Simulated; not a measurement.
Input and command of a plane-wave DFT calculation:

```yaml
crystal:
  lattice:
    - [3.1815849537, 0.0, 0.0]
    - [0.0, 3.1815849537, 0.0]
    - [0.0, 0.0, 3.1815849537]
  atoms:
    - { symbol: Be, position: [0.0, 0.0, 0.0] }
    - { symbol: Tl, position: [0.5, 0.5, 0.5] }
basis:
  ecutwfc: 420
kpoints:
  mp_grid: { grid: [6, 6, 6] }
hamiltonian:
  xc: pbesol
scf:
  occupations: { method: gaussian, width: 0.1 }
output:
  forces: true
  stress: true
  eigenvalues: true
relax:
  adjacent_minimum: "off"
  f_tol: 0.05
  max_steps: 60
  cell: { stress_tol: 0.5 }
```

```bash
dft run input.yaml --threads 1 --pin off --max-ram 2560MiB --backend cpu --events-out ev --progress --plain --runs-dir out
```

Processor: Arm Neoverse V1, 1 thread, on a host shared with other jobs.

Question: Estimate time, memory and problem size.

Answer: About 3 s on 1 thread of Arm Neoverse V1 (shared host), peak memory 0.28 GiB. It solves 12 bands at 20 k points (the mesh reduced by symmetry) with about 739 plane waves (on the last cell), in 19 SCF iterations over 4 ionic steps.
